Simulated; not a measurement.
A run. Input:

Input:
```yaml
crystal:
  lattice:
    - [3.79, 0.0, 0.0]
    - [0.0, 3.79, 0.0]
    - [0.0, 0.0, 4.661]
  atoms:
    - { symbol: C, position: [0.849417, 0.349417, 0.365946] }
    - { symbol: C, position: [0.150583, 0.650583, 0.365946] }
    - { symbol: C, position: [0.150583, 0.349417, 0.865946] }
    - { symbol: C, position: [0.849417, 0.650583, 0.865946] }
    - { symbol: C, position: [0.650583, 0.849417, 0.634054] }
    - { symbol: C, position: [0.349417, 0.150583, 0.634054] }
    - { symbol: C, position: [0.349417, 0.849417, 0.134054] }
    - { symbol: C, position: [0.650583, 0.150583, 0.134054] }
    - { symbol: C, position: [0.0, 0.0, 0.5] }
    - { symbol: C, position: [0.5, 0.5, 0.0] }
    - { symbol: C, position: [0.5, 0.5, 0.5] }
    - { symbol: C, position: [0.0, 0.0, 0.0] }
kpoints:
  mp_grid: { grid: [6, 6, 5] }
basis: { xc_grid: 2 }
hamiltonian:
  xc: pbe
  pseudopotentials: { paw: { folder: ./paw }, kind: paw }
scf:
  occupations: { method: gaussian, width: 0.05 }
relax:
  f_tol: 0.02
  max_steps: 150
  cell: {}
output: { eigenvalues: true }
```

Output (shortened):

```
Pseudopotential: C, paw, valence charge 4
Functional definition: PBE
Crystal: 12 atoms, lattice volume = 66.951 Å³
Basis set: ecut = 420 eV, 1303 PW (Γ), exchange–correlation on 54×54×64 points (8 copies of the dense FFT grid, shifted against one another)
Bands: 36, of which v1, the nominal top of the filled ones, is band 24 counted from 1 (23 counted from 0)
Symmetry: 16 space group operations
Space group: P42/ncm (ITA 138), of the structure as read, at distance tolerance 4.1e-5 Å
k-points: 30 of 180
SCF 1 converged in 7 iterations: F = -2993.768203 eV  dr2 = 5.60e-8
relax step   1: F+E_penalty+E_count = -2993.76820278 eV  Δ(F+E_penalty+E_count) = +0.000e0 eV  max|allowed force component| = 4.151e-1 eV/Å  Δτ_max = 0.0000 Å  P = +20.573 GPa  Ω = 66.951 Å³  (7 SCF iters, dr2 threshold 1.00e-7 eV, accepted)
Crystal: 12 atoms, lattice volume = 68.095 Å³
Basis set: ecut = 420 eV, 1321 PW (Γ), exchange–correlation on 54×54×64 points (8 copies of the dense FFT grid, shifted against one another)
SCF 2 converged in 5 iterations: F = -2998.010282 eV  dr2 = 1.03e-7
relax step   2: F+E_penalty+E_count = -2998.01028241 eV  Δ(F+E_penalty+E_count) = -4.242e0 eV  max|allowed force component| = 6.912e-1 eV/Å  Δτ_max = 0.0097 Å  P = +12.562 GPa  Ω = 68.095 Å³  energy of the carried Pulay correction = -3.937e-3 eV  (5 SCF …
Crystal: 12 atoms, lattice volume = 68.549 Å³
the search or the solves at the SCF's close seem to have found levels that the self-consistency loop had missed (the run counts 2) …
SCF 3 converged in 5 iterations: F = -3001.646740 eV  dr2 = 5.43e-7
relax step   3: F+E_penalty+E_count = -3001.64674010 eV  Δ(F+E_penalty+E_count) = -3.636e0 eV  max|allowed force component| = 8.518e-1 eV/Å  Δτ_max = 0.0130 Å  P = +10.367 GPa  Ω = 68.549 Å³  energy of the carried Pulay correction = -5.480e-3 eV  (5 SCF …
Crystal: 12 atoms, lattice volume = 68.859 Å³
Basis set: ecut = 420 eV, 1309 PW (Γ), exchange–correlation on 54×54×64 points (8 copies of the dense FFT grid, shifted against one another)
the search or the solves at the SCF's close seem to have found levels that the self-consistency loop had missed (the run counts 1) …
SCF 4 converged in 5 iterations: F = -3004.555854 eV  dr2 = 7.43e-7
relax step   4: F+E_penalty+E_count = -3004.55585392 eV  Δ(F+E_penalty+E_count) = -2.909e0 eV  max|allowed force component| = 7.823e-1 eV/Å  Δτ_max = 0.0198 Å  P = +9.584 GPa  Ω = 68.859 Å³  energy of the carried Pulay correction = -6.532e-3 eV  (5 SCF iters, …
Crystal: 12 atoms, lattice volume = 69.522 Å³
Basis set: ecut = 420 eV, 1343 PW (Γ), exchange–correlation on 54×54×64 points (8 copies of the dense FFT grid, shifted against one another)
SCF 5 converged in 5 iterations: F = -3006.517538 eV  dr2 = 1.81e-7
relax step   5: F+E_penalty+E_count = -3006.51753786 eV  Δ(F+E_penalty+E_count) = -1.962e0 eV  max|allowed force component| = 5.081e-1 eV/Å  Δτ_max = 0.0226 Å  P = +6.878 GPa  Ω = 69.522 Å³  energy of the carried Pulay correction = -8.756e-3 eV  (5 SCF iters, …
Crystal: 12 atoms, lattice volume = 69.961 Å³
Basis set: ecut = 420 eV, 1351 PW (Γ), exchange–correlation on 54×54×64 points (8 copies of the dense FFT grid, shifted against one another)
SCF 6 converged in 5 iterations: F = -3007.616325 eV  dr2 = 1.86e-7
relax step   6: F+E_penalty+E_count = -3007.61632465 eV  Δ(F+E_penalty+E_count) = -1.099e0 eV  max|allowed force component| = 2.795e-1 eV/Å  Δτ_max = 0.0191 Å  P = +3.999 GPa  Ω = 69.961 Å³  energy of the carried Pulay correction = -1.022e-2 eV  (5 SCF iters, …
Crystal: 12 atoms, lattice volume = 70.625 Å³
Basis set: ecut = 420 eV, 1361 PW (Γ), exchange–correlation on 54×54×64 points (8 copies of the dense FFT grid, shifted against one another)
the search or the solves at the SCF's close seem to have found levels that the self-consistency loop had missed (the run counts 1) …
SCF 7 converged in 6 iterations: F = -3007.871823 eV  dr2 = 1.82e-10
relax step   7: F+E_penalty+E_count = -3007.87182292 eV  Δ(F+E_penalty+E_count) = -2.555e-1 eV  max|allowed force component| = 6.888e-2 eV/Å  Δτ_max = 0.0180 Å  P = +0.043 GPa  Ω = 70.625 Å³  energy of the carried Pulay correction = -1.241e-2 eV  (6 SCF …
Crystal: 12 atoms, lattice volume = 70.614 Å³
SCF 8 converged in 6 iterations: F = -3007.872308 eV  dr2 = 2.05e-12
relax step   8: F+E_penalty+E_count = -3007.87230794 eV  Δ(F+E_penalty+E_count) = -4.850e-4 eV  max|allowed force component| = 9.363e-3 eV/Å  Δτ_max = 0.0011 Å  P = +0.074 GPa  Ω = 70.614 Å³  energy of the carried Pulay correction = -1.238e-2 eV  (6 SCF …
Crystal: 12 atoms, lattice volume = 70.626 Å³
SCF 9 converged in 6 iterations: F = -3007.872282 eV  dr2 = 8.82e-14
relax step   9: F+E_penalty+E_count = -3007.87228218 eV  Δ(F+E_penalty+E_count) = +2.576e-5 eV  max|allowed force component| = 4.485e-5 eV/Å  Δτ_max = 0.0002 Å  P = +0.002 GPa  Ω = 70.626 Å³  energy of the carried Pulay correction = -1.242e-2 eV  (6 SCF …
Crystal: 12 atoms, lattice volume = 70.626 Å³
Basis set: ecut = 420 eV, 1361 PW (Γ), exchange–correlation on 48×48×90 points (8 copies of the dense FFT grid, shifted against one another)
SCF 10 converged in 6 iterations: F = -3008.357978 eV  dr2 = 2.81e-11
relax step  10: F+E_penalty+E_count = -3008.35797768 eV  Δ(F+E_penalty+E_count) = -4.857e-1 eV  max|allowed force component| = 3.883e-2 eV/Å  Δτ_max = 0.0000 Å  P = +4.915 GPa  Ω = 70.626 Å³  stress off target by 1.39e1 GPa  SCF on the basis re-selected at …
Crystal: 12 atoms, lattice volume = 71.354 Å³
Basis set: ecut = 420 eV, 1377 PW (Γ), exchange–correlation on 48×48×90 points (8 copies of the dense FFT grid, shifted against one another)
SCF 11 converged in 6 iterations: F = -3008.399911 eV  dr2 = 6.30e-11
relax step  11: F+E_penalty+E_count = -3008.39991116 eV  Δ(F+E_penalty+E_count) = -4.193e-2 eV  max|allowed force component| = 6.645e-3 eV/Å  Δτ_max = 0.0029 Å  P = +0.729 GPa  Ω = 71.354 Å³  energy of the carried Pulay correction = -2.685e-3 eV  (6 SCF …
Crystal: 12 atoms, lattice volume = 71.484 Å³
Basis set: ecut = 420 eV, 1385 PW (Γ), exchange–correlation on 48×48×90 points (8 copies of the dense FFT grid, shifted against one another)
the search or the solves at the SCF's close seem to have found levels that the self-consistency loop had missed (the run counts 1) …
SCF 12 converged in 6 iterations: F = -3008.400145 eV  dr2 = 2.51e-12
relax step  12: F+E_penalty+E_count = -3008.40014452 eV  Δ(F+E_penalty+E_count) = -2.334e-4 eV  max|allowed force component| = 5.372e-4 eV/Å  Δτ_max = 0.0005 Å  P = +0.019 GPa  Ω = 71.484 Å³  energy of the carried Pulay correction = -3.182e-3 eV  (6 SCF …
Crystal: 12 atoms, lattice volume = 71.484 Å³
SCF 13 converged in 8 iterations: F = -3008.403867 eV  dr2 = 3.59e-15
relax step  13: F+E_penalty+E_count = -3008.40386689 eV  Δ(F+E_penalty+E_count) = -3.722e-3 eV  max|allowed force component| = 5.438e-4 eV/Å  Δτ_max = 0.0000 Å  P = +0.049 GPa  Ω = 71.484 Å³  stress off target by 1.65e-1 GPa  SCF on the basis re-selected at …
Crystal: 12 atoms, lattice volume = 71.493 Å³
SCF 14 converged in 7 iterations: F = -3008.403842 eV  dr2 = 7.47e-15
relax step  14: F+E_penalty+E_count = -3008.40384157 eV  Δ(F+E_penalty+E_count) = +2.532e-5 eV  max|allowed force component| = 8.540e-5 eV/Å  Δτ_max = 0.0001 Å  P = +0.001 GPa  Ω = 71.493 Å³  energy of the carried Pulay correction = -3.228e-5 eV  (7 SCF …
Crystal: 12 atoms, lattice volume = 71.493 Å³
SCF 15 converged in 7 iterations: F = -3008.403858 eV  dr2 = 3.11e-16
relax step  15: F+E_penalty+E_count = -3008.40385841 eV  Δ(F+E_penalty+E_count) = -1.684e-5 eV  max|allowed force component| = 8.841e-5 eV/Å  Δτ_max = 0.0000 Å  P = +0.001 GPa  Ω = 71.493 Å³  stress off target by 2.49e-3 GPa  SCF on the basis re-selected at …
SCF converged after 7 iterations
Stability not checked: this state was not tested for a lower state beside it, because too few of the mixer's solves of this state at the end of the SCF gave a …
Free energy (F): -3008.403858 eV
Harris-Foulkes:  -3008.403858 eV  (|F-HF|=4.55e-13)
Internal energy: -3008.403858 eV  (E = F + TS)
E sigma→0 (E₀):  -3008.403858 eV
Fermi energy:    13.266651 eV
--- Per-component energies (eV) ---
  E_band       = 176.527203
  E_kinetic    = 1071.070443
  E_local      = -765.180076  (includes V_loc(G=0)·N_el)
  E_nonlocal   = 276.491129
  E_hartree    = 195.129706
  E_xc         = -570.848671
  E_vxc        = -704.761403  (∫ρ·V_xc dr)
  E_paw        = -1198.791086  (= ΣΔE_a)
  E_vpaw       = -91.352539  (= ΣTr[D̂ρ^β])
  E_aug_tail   = 0.000237  (compensation charges beyond the density's cutoff)
  E_ewald      = -2016.275541
  E_smearing   =  0.000000  (= −TS)
  E_closure    =  0.000000  (closes the sum)
  Σ components = -3008.403858   (vs F -3008.403858, Δ=0.00e0)
--- Forces (eV/Å), atoms counted from 1 ---
  atom   1  C      0.00002643     0.00002643    -0.00008841
  atom   2  C     -0.00002643    -0.00002643    -0.00008841
  atom   3  C     -0.00002643     0.00002643    -0.00008841
  atom   4  C      0.00002643    -0.00002643    -0.00008841
  atom   5  C     -0.00002643     0.00002643     0.00008841
  atom   6  C      0.00002643    -0.00002643     0.00008841
  atom   7  C      0.00002643     0.00002643     0.00008841
  atom   8  C     -0.00002643    -0.00002643     0.00008841
  atom   9  C      0.00000000     0.00000000     0.00000000
  atom  10  C      0.00000000     0.00000000     0.00000000
  atom  11  C      0.00000000     0.00000000     0.00000000
  atom  12  C      0.00000000     0.00000000     0.00000000
  max |Σ_I F_I| component: 5.62e-17 eV/Å
--- Stress (GPa, compression-positive) ---
        0.000957       0.000000       0.000000
        0.000000       0.000957       0.000000
        0.000000       0.000000       0.002486
  P = ⅓ Tr σ = 0.0015 GPa (0.015 kbar)
--- Band table (eV; the first three rows and the last of 30) ---
  k-point 0: bands = ["-8.6372", "-6.4176", "-4.4456", "0.0609", "0.0609", "0.2128", "1.0842", "1.9814", "2.5098", "2.5098", "3.4989", "4.6668", "5.2197", "5.7471", "5.9512", "6.5057", "6.5057", "7.9580", "7.9580", "8.5620", "8.7811", "9.2117", "9.2117", …
  k-point 1: bands = ["-8.5178", "-6.8823", "-3.7702", "0.0788", "0.0788", "0.3196", "0.4602", "1.6766", "2.4469", "2.4469", "3.3851", "4.6303", "5.1322", "6.4170", "6.5986", "6.5986", "6.8162", "8.0370", "8.0370", "8.1914", "8.6144", "9.1115", "9.1115", …
  k-point 2: bands = ["-8.1641", "-7.5950", "-2.4433", "-0.9301", "0.1090", "0.1090", "0.6321", "1.1183", "2.3479", "2.3479", "3.5362", "3.9850", "6.1431", "6.7415", "6.7415", "7.2689", "7.2764", "7.9277", "8.2354", "8.2354", "8.5955", "8.8856", "8.8856", …
  k-point 29: bands = ["-4.0940", "-4.0940", "-3.3654", "-3.3654", "-2.8884", "-2.8884", "-1.8926", "-1.8926", "2.1847", "2.1847", "3.5750", "3.5750", "4.1349", "4.1349", "5.6095", "5.6095", "10.0009", "10.0009", "10.3684", "10.3684", "10.3985", "10.3985", …
--- Relaxed structure (12 steps of the walk, 12 accepted, 3 SCFs on fresh bases) ---
  F+E_penalty+E_count = -3008.40385841 eV   max|allowed force component| = 8.841e-5 eV/Å   (the final SCF, on the basis selected at the relaxed cell)
  cell:  # Å, volume = 71.4929 Å³
    - [3.427000835788928, 0.0, 0.0]
    - [0.0, 3.427000835788928, 0.0]
    - [0.0, 0.0, 6.087439591187753]
  atoms:
    - { symbol: C, position: [0.8317804001339287, 0.33178040013392857, 0.35976183792183963] }
    - { symbol: C, position: [0.16821959986607146, 0.6682195998660714, 0.35976183792183963] }
    - { symbol: C, position: [0.16821959986607146, 0.33178040013392857, 0.8597618379218392] }
    - { symbol: C, position: [0.8317804001339287, 0.6682195998660714, 0.8597618379218392] }
    - { symbol: C, position: [0.6682195998660714, 0.8317804001339287, 0.6402381620781604] }
    - { symbol: C, position: [0.33178040013392857, 0.16821959986607146, 0.6402381620781604] }
    - { symbol: C, position: [0.33178040013392857, 0.8317804001339287, 0.14023816207816037] }
    - { symbol: C, position: [0.6682195998660714, 0.16821959986607146, 0.14023816207816037] }
    - { symbol: C, position: [0.0, 0.0, 0.49999999999999994] }
    - { symbol: C, position: [0.5, 0.5, 1.871795613971099e-19] }
    - { symbol: C, position: [0.5, 0.5, 0.49999999999999994] }
    - { symbol: C, position: [0.0, 0.0, 1.871795613971099e-19] }
```

Cost: around 90 core-seconds (rough) on shared cores.

Space group P4_2/ncm. The start of the workflow was typed in or built on a structure type; neither database checked (COD, Materials Project) lists it. It is not the phase usual at ambient conditions (space group No. 194, 227). The PBE relaxation kept the symmetry of its start; its stability against distortions is not shown here.

Potentials: the earlier of the program's two PAW sets.

The program is a plane-wave DFT code.
